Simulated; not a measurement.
AlB2W2 in space group P-6m2 (No. 187; W on 2h, Al on 1a, B on 1b, B on 1f) under volume change, the unnamed program at the r²SCAN level (PAW), shape and atoms relaxed at each volume.

| V (Å³/atom) | E − E(relaxed) (meV/atom) | P (GPa) |
|---|---|---|
| 10.552 | 85.5 | 28.61 |
| 10.899 | 35.7 | 17.50 |
| 11.247 | 8.3 | 8.00 |
| 11.595 | 0.0 | -0.02 |
| 11.943 | 7.8 | -6.92 |
| 12.291 | 28.8 | -11.82 |
| 12.639 | 59.4 | -16.37 |

### Question
What does a third-order Birch–Murnaghan fit give for V₀, B₀ and B′?

### Answer
V₀ = 11.59 Å³/atom, B₀ = 239 GPa, B′ = 5.2, from all seven points. Between 11.943 and 12.291 Å³/atom the relaxed shape changes abruptly (a grows from 3.03 to 3.09 Å while c falls from 7.50 to 7.45 Å) and P(V) flattens. The fit spans this change, so its B₀ is lower and its B′ higher than those of the smooth branch around the minimum.

The start of the workflow was typed in or built on a structure type; neither database checked (COD, Materials Project) lists it. Its standing as an ambient phase is unchecked. The r²SCAN relaxation kept the symmetry of its start; its stability against distortions is not shown here. The run is not spin-polarised. Scalar-relativistic: spin–orbit coupling is off unless named, which matters more the heavier the elements.

Potentials: the earlier of the program's two PAW sets. The files were generated under PBE; for other functionals the program regenerates the frozen cores, and for LDA and PBEsol the local potential too.
